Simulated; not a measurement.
## CuSiO3, settings compared

Input:

```yaml
crystal:
  lattice:
    - [0.0, 5.4868209, 0.0]
    - [5.04911689, -2.74341045, 0.0]
    - [0.0, 0.0, -2.49901717]
  atoms:
    - { symbol: Cu, position: [0.5, 0.5, 0.0] }
    - { symbol: Cu, position: [0.0, 0.5, 0.0] }
    - { symbol: Si, position: [0.0, 0.0, 0.0] }
    - { symbol: Si, position: [0.5, 0.0, 0.5] }
    - { symbol: O, position: [0.702, 0.0, 0.0] }
    - { symbol: O, position: [0.298, 0.0, 0.0] }
    - { symbol: O, position: [0.336, 0.672, 0.5] }
    - { symbol: O, position: [0.664, 0.328, 0.5] }
    - { symbol: O, position: [0.115, 0.23, 0.5] }
    - { symbol: O, position: [0.885, 0.77, 0.5] }
  symmetry: { tolerance: 0.0003 }
kpoints:
  mp_grid: { grid: [4, 4, 7], shift: [0, 0, 0] }
magnetization:
  spin_polarized: false
scf:
  occupations: { method: cold, width: 0.1796 }
hamiltonian:
  pseudopotentials: { kind: paw }
  xc: r2scan
basis:
  ecutwfc: 500
output:
  forces: true
  stress: true
  eigenvalues: true
  write_density: true
  write_potential: true
  elf: true
  volumetric_format: npy
```

Launch command:

```bash
dft run input.yaml --threads 1 --pin off --max-ram 2560MiB --backend cpu --events-out ev --progress --plain --runs-dir out
```

Origin of the cell: a known structure type with other elements, at an estimated volume, so it need not be a known compound.

Output of this run (shortened):

```
Pseudopotentials: kind: paw
Pseudopotential: Cu, paw, valence charge 19, recommended cutoff 500 eV (meta_gga), Cu.paw
Pseudopotential: Si, paw, valence charge 4, recommended cutoff 500 eV (meta_gga), Si.paw
Pseudopotential: O, paw, valence charge 6, recommended cutoff 500 eV (meta_gga), O.paw
Functional definition: r2SCAN
  exchange = r2scan_x(k0 = k0, k1 = k1, a1 = a1)
  correlation = r2scan_c
Crystal: 10 atoms, lattice volume = 69.232 Å³
Basis set: ecut = 500 eV, 1769 PW (Γ), exchange–correlation on 180×180×80 points (64 copies of the dense FFT grid, shifted against one another)
Bands: 51, of which v1, the nominal top of the filled ones, is band 41 counted from 1 (40 counted from 0)
Symmetry: 8 space group operations
[… 11 lines left out …]
Initial density: superposition of atomic densities (neutral atoms: chi_scale 0, normalization atom), corrected by the library's trained network
Functional: x = r2scan, c = r2scan; τ floored in thin density (d = 2e-4 eV/Å³)
SCF iter   1: F=—  HF=-17950.016655 eV  Δρ=1.94e-2  dr2=1.46e-1  dr2_τ=1.01e0  defer=46
SCF iter   2: F=—  HF=-17950.505590 eV  S|Δr|=    0.00e0  Δρ=1.13e-2  dr2=6.82e-2  dr2_τ=3.07e-3  defer=77
SCF iter   3: F=—  HF=-17950.502756 eV  S|Δr|=    0.00e0  Δρ=1.10e-2  dr2=4.47e-2  dr2_τ=2.42e-3  defer=77
SCF iter   4: F=—  HF=-17950.495400 eV  S|Δr|=    0.00e0  Δρ=2.34e-3  dr2=2.09e-3  dr2_τ=2.29e-4  defer=77
SCF iter   5: F=—  HF=-17950.495251 eV  S|Δr|=    0.00e0  Δρ=7.04e-4  dr2=4.80e-4  dr2_τ=4.11e-5  defer=77
SCF iter   6: F=—  HF=-17950.495226 eV  S|Δr|=    0.00e0  Δρ=5.42e-4  dr2=1.94e-4  dr2_τ=3.63e-6  defer=77
SCF iter   7: F=—  HF=-17950.495206 eV  S|Δr|=    0.00e0  Δρ=1.69e-4  dr2=2.27e-5  dr2_τ=2.10e-6  defer=77
SCF iter   8: F=—  HF=-17950.495192 eV  S|Δr|=    0.00e0  Δρ=8.26e-5  dr2=3.93e-6  dr2_τ=1.40e-7  defer=77
SCF iter   9: F=—  HF=-17950.495193 eV  S|Δr|=    0.00e0  Δρ=5.27e-5  dr2=2.01e-6  dr2_τ=9.06e-8  defer=77
SCF iter  10: F=—  HF=-17950.495192 eV  S|Δr|=    0.00e0  Δρ=1.92e-5  dr2=1.85e-7  dr2_τ=9.78e-9  defer=77
SCF iter  11: F=-17950.495192 eV  HF=-17950.495192 eV  S|Δr|=    0.00e0  Δρ=1.09e-5  dr2=6.93e-8  dr2_τ=1.93e-9
SCF 1 converged in 11 iterations: F = -17950.495192 eV  dr2 = 6.93e-8
SCF converged after 11 iterations
Stability not checked: this state was not tested for a lower state beside it, because cold or Methfessel-Paxton smearing, or corrected tetrahedra, fill the levels in a way that the test cannot read (fill_not_monotonic; […]
Free energy (F): -17950.495192 eV
Harris-Foulkes:  -17950.495192 eV  (|F-HF|=6.26e-8)
Internal energy: -17950.485208 eV  (E = F + TS)
E sigma→0 (E₀):  -17950.491864 eV
Entropy (-TS):   -0.009984 eV (-0.998 meV/atom)
Fermi energy:    15.278361 eV
--- Per-component energies (eV) ---
  E_band       = -561.145763
  E_kinetic    = 1811.875405
  E_local      = -11010.292964  (includes V_loc(G=0)·N_el)
  E_nonlocal   = 1146.507607
  E_hartree    = 4836.254572
  E_xc         = -727.477263
  E_vxc        = -1003.758788  (∫ρ·V_xc dr)
  E_paw        = -5375.480024  (= ΣΔE_a)
  E_vpaw       = -1239.606124  (= ΣTr[D̂ρ^β])
  E_aug_tail   = 0.006628  (compensation charges beyond the density's cutoff)
  E_vtau       = 61.585559  (kinetic-family band-sum trace: ∫τ·v_τ [+ j·A + Jᵃ·Aᵃ] dr)
  E_ewald      = -8630.932442
  E_core_change = -0.946727  (= ΣΔE_core)
  E_smearing   = -0.009984  (= −TS)
  Σ components = -17950.495192   (vs F -17950.495192, Δ=0.00e0)
--- Forces (eV/Å), atoms counted from 1 ---
[… 5 lines left out …]
  atom   6  O      0.000000     0.797690     0.000000
  atom   7  O     -2.197037     0.000000     0.000000
  atom   8  O      2.197037     0.000000     0.000000
  atom   9  O     -0.430803     0.000000     0.000000
  atom  10  O      0.430803     0.000000     0.000000
  max |Σ_I F_I| component: 0.00e0 eV/Å
--- Stress (GPa, compression-positive) ---
       82.403396       0.000000       0.000000
        0.000000      67.682907       0.000000
        0.000000       0.000000      66.018301
  P = ⅓ Tr σ = 72.0349 GPa (720.349 kbar)
```

The same input was run again with these changes:

1. `hamiltonian.xc` r2scan → lda
2. `scf.initial_density.chi_scale` default → 0.1
3. `basis.xc_grid` default → 3
4. `hamiltonian.hubbard` default → { sites: [{ species: Cu, l: d, u_eff: 8.0 }], double_counting: amf }; `scf.occupations.width` 0.1796 → default; `scf.occupations.method` cold → tetrahedron_uncorrected

```tsv
run	end	SCF iterations	P (GPa)	max force component (eV/Å)	moment (μB)	ΔE(σ→0) (meV/atom)
base	converged	11	72.03	2.197	–	0
1	converged	9	60.33	2.242	–	–
2	converged	12	72.04	2.197	–	0.00
3	converged	11	72.03	2.197	–	0.00
4	converged	13	71.79	2.544	–	–
```

Energies are compared only where functional, datasets, charge and starting cell are the same.

Caveats of the base run: no moments, though an odd count or open d shells may carry them; the given cell is far from equilibrium, with atoms too close or a volume far off; the k mesh is coarse if the cell is a metal; wide smearing.

Time of the base run: 22 s of wall time on 1 CPU thread(s) of a shared host, from the program's own first density.
